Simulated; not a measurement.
# NiI2 and the effect of the share of exact exchange

```cif
data_structure
_symmetry_space_group_name_H-M 'R-3m:H'
_symmetry_Int_Tables_number 166
_cell_length_a 3.8920
_cell_length_b 3.8920
_cell_length_c 19.6340
_cell_angle_alpha 90.000
_cell_angle_beta 90.000
_cell_angle_gamma 120.000
_cell_volume 257.56
loop_
_atom_site_label
_atom_site_type_symbol
_atom_site_symmetry_multiplicity
_atom_site_Wyckoff_symbol
_atom_site_fract_x
_atom_site_fract_y
_atom_site_fract_z
_atom_site_occupancy
I1 I 6 c 0.66667 0.33333 0.08333 1
Ni1 Ni 3 a 0.00000 0.00000 0.00000 1
```

Kept alike: task single point; functional HSE06 form with a typed share of exact exchange; k mesh 4 × 4 × 4; occupations fermi-dirac, width 0.05 eV; collinear spin, ferromagnetic start. Program: an electronic-structure code, built-in PAW, cutoff 420 eV. Screening held at 0.2 Å⁻¹. The mesh is that of the run's cell of 3 atoms. No spin-orbit coupling.

| run | pressure (GPa) | largest site moment (μB) |
| --- | --- | --- |
| A | 0.87 | 1.60 |
| B | 0.53 | 1.50 |
| C | 0.25 | 1.40 |
| D | 1.54 | 1.75 |
| E | 0.13 | 1.34 |
| F | 0.70 | 1.56 |
| G | 0.39 | 1.45 |
| H | 1.23 | 1.69 |

The k mesh is coarse, so the values aren't converged. Pressure is positive in compression, with a Pulay correction for the finite cutoff. The exact exchange is short-ranged, of HSE form. The runs hold the magnetic state that their start led to, which needn't be the lowest. Site moments count inside each atom's sphere or projector. All rows use potentials made for PBE. The mesh is thin for exact exchange.

The runs differ in the share of exact exchange alone: 0.05; 0.1; 0.15; 0.2; 0.25; 0.3; 0.4; 0.5. Which run is which?

Run A is 0.3; run B is 0.2; run C is 0.1; run D is 0.5; run E is 0.05; run F is 0.25; run G is 0.15; run H is 0.4. The pressure rises from 0.13 to 1.54 GPa between 0.05 and 0.5. The largest site moment rises from 1.34 to 1.75 μB between 0.05 and 0.5.

Time and hardware: 8 timed runs behind this (inputs of 3 atoms) needed 40 to 94 s of wall time each (median 78 s), on 2 threads of Arm Neoverse V1 or Intel Xeon 6975P-C (Granite Rapids). Launch command: `dft run input.yaml --threads 2 --pin off --max-ram 5632MiB --backend cpu --events-out ev --progress --plain --runs-dir out`. The hosts were shared, and the program was a development build.
